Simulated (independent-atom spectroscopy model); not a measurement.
Electron backscattering and penetration of Ce₂Co₃Si₅

Material: Ce₂Co₃Si₅, density 6.472 g/cm³ (from a DFT-relaxed cell). Monte Carlo simulation with 6000 electron tracks, free-atom Dirac elastic cross sections and the Joy-Luo stopping power; no straggling, secondaries or channelling.

Beam tilt 45° from the normal.

```
beam (keV)  backscatter coefficient  mean exit energy / beam energy  depth holding 99 % of tracks (nm)  median deposition depth (nm)  radius holding 90 % of exits (nm)
         5                     0.43                            0.73                                140                            39                                 87
         7                     0.44                            0.74                                240                            66                                150
        20                     0.44                            0.76                               1300                           380                                790
```

Run: 1.1 s of CPU time on 1 thread of Intel(R) Xeon(R) Processor @ 2.60GHz (shared host), peak memory 0.87 GiB.
